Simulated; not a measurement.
A starting guess for YGeO:

```yaml
crystal:
  lattice:
    - [3.66020, 0.00000, 0.00000]
    - [0.00000, 3.66020, 0.00000]
    - [0.00000, 0.00000, 8.35950]
  atoms:
    - { symbol: Y, position: [0.00000, 0.50000, 0.73083] }
    - { symbol: Y, position: [0.50000, 0.00000, 0.26917] }
    - { symbol: Ge, position: [0.00000, 0.00000, 0.00000] }
    - { symbol: Ge, position: [0.50000, 0.50000, 0.00000] }
    - { symbol: O, position: [0.50000, 0.00000, 0.62254] }
    - { symbol: O, position: [0.00000, 0.50000, 0.37746] }
```

### Question
What pressure and largest force component does plane-wave PAW r²SCAN find here?

### Answer
-8.2 GPa and 6.48 eV/Å.

### Question
Cell and atoms are relaxed under the start's symmetry. What changes?

### Answer
The volume shrinks by 14.5 % and the energy changes by -725 meV/atom; space group P4/nmm. Structure at the end of this first relaxation, on a coarse k-mesh:
```yaml
crystal:
  lattice:
    - [3.45160, 0.00000, 0.00000]
    - [0.00000, 3.45160, 0.00000]
    - [0.00000, 0.00000, 8.03960]
  atoms:
    - { symbol: Y, position: [0.00000, 0.50000, 0.66932] }
    - { symbol: Y, position: [0.50000, 0.00000, 0.33068] }
    - { symbol: Ge, position: [0.00000, 0.00000, 0.00000] }
    - { symbol: Ge, position: [0.50000, 0.50000, 0.00000] }
    - { symbol: O, position: [0.50000, 0.00000, 0.61034] }
    - { symbol: O, position: [0.00000, 0.50000, 0.38966] }
```

The start of the workflow was typed in or built on a structure type; neither database checked (COD, Materials Project) lists it. Its standing as an ambient phase is unchecked. The r²SCAN relaxation kept the symmetry of its start; whether a distortion lowers the energy is not shown. No spin polarisation was allowed.

Potentials: the earlier of the program's two PAW sets. The files were generated under PBE; for other functionals the program regenerates the frozen cores, and for LDA and PBEsol the local potential too.
